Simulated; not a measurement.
# NbAlP2SO12: field gradients at two levels of theory

Cell: a computed structure from the Materials Project (it need not be an observed phase), atoms as given.

Space group Cc (No. 9); a = 14.9290, b = 8.5721, c = 8.8746 Å, β = 124.00°.

```csv
site,Wyckoff,site symmetry,x,y,z
Al,4a,1,0.3921,0.2521,0.9328
Nb,4a,1,0.6083,0.7591,0.0817
P5,4a,1,0.4852,0.9679,0.2443
P6,4a,1,0.8631,0.9052,0.2442
S,4a,1,0.1449,0.8809,0.2469
O11,4a,1,0.4209,0.0723,0.0802
O12,4a,1,0.5491,0.3137,0.0855
O13,4a,1,0.8652,0.8719,0.0784
O17,4a,1,0.5679,0.9336,0.9179
O18,4a,1,0.4610,0.6768,0.9163
O19,4a,1,0.1431,0.1333,0.9119
O23,4a,1,0.4192,0.1348,0.7839
O24,4a,1,0.8623,0.9238,0.7819
O25,4a,1,0.2420,0.1884,0.7735
O29,4a,1,0.5664,0.8633,0.2253
O30,4a,1,0.1492,0.0548,0.2255
O31,4a,1,0.7603,0.8236,0.2197
```

One atom of each set is listed; the run and its k-mesh use a cell of 34 atoms with edges of 8.61, 8.61, 8.87 Å.

First run. Method: Kohn–Sham DFT, PBE, plane waves and PAW, scalar-relativistic, 420 eV cutoff, Γ-centred 3×3×3 k-points, Fermi–Dirac smearing 0.02 eV.

```csv
site,V_zz (10²¹ V/m²),η
Al,2.56,0.21
Nb,-7.04,0.81
P5,-4.47,0.35
P6,-4.03,0.27
S,-2.46,0.39
O12,14.68,0.07
O13,11.16,0.06
O17,9.48,0.09
O18,9.59,0.08
O19,14.60,0.11
O25,14.65,0.07
O29,9.39,0.08
O30,14.33,0.09
O31,9.28,0.10
```

Second run. The same atoms and settings, except that the functional is r2SCAN and the cutoff is 500 eV.

Question: What does the second run give?

Answer: 

```tsv
site	V_zz	η	change of V_zz
Al	2.52	0.21	-0.04
Nb	-7.15	0.81	-0.11
P5	-4.76	0.39	-0.29
P6	-4.28	0.31	-0.25
S	-2.62	0.38	-0.16
O12	15.07	0.07	+0.39
O13	11.23	0.07	+0.07
O17	9.69	0.09	+0.21
O18	9.80	0.09	+0.21
O19	15.02	0.10	+0.42
O25	15.07	0.08	+0.42
O29	9.62	0.08	+0.23
O30	14.80	0.09	+0.47
O31	9.51	0.10	+0.23
```

The largest change of V_zz is on O30, from 14.33 to 14.80. In per cent, |V_zz| changes by -2 on Al, +2 on Nb, +6 on P, +7 on S, +1 to +3 on O (all sites that start above 0.5). The table leaves out 3 of the 17 sites, with |V_zz| up to 11.22; their tensors move by 0.16 at most along any direction. The statements above cover all sites.

Without spin–orbit coupling (the program notes it for Nb) the gradients can shift by some per cent, and by up to a factor of two, as the program warns.
For the first run: The largest force is 0.7 eV/Å, so the atoms aren't at the calculated equilibrium and relaxing them would move these values.
For the second run: At this cell the r2SCAN pressure is -6 GPa, so with r2SCAN the cell would shrink if it were relaxed. The entry's cell may itself be off. The largest force is 0.6 eV/Å, so the atoms aren't at the calculated equilibrium and relaxing them would move these values. With these PAW files V_zz is typically within 2 to 3 % of all-electron values, but misses above 10 % occur on Al.

Cost: of two timed runs behind this (inputs of 34 atoms), the shorter took 2.4 min of wall time and the longer 4.7 min, on one thread of Arm Neoverse V2. Launch command: `dft run input.yaml --threads 1 --pin off --max-ram 2560MiB --backend cpu --events-out ev --progress --plain --runs-dir out`. The hosts were shared with other jobs. The program was a development build.
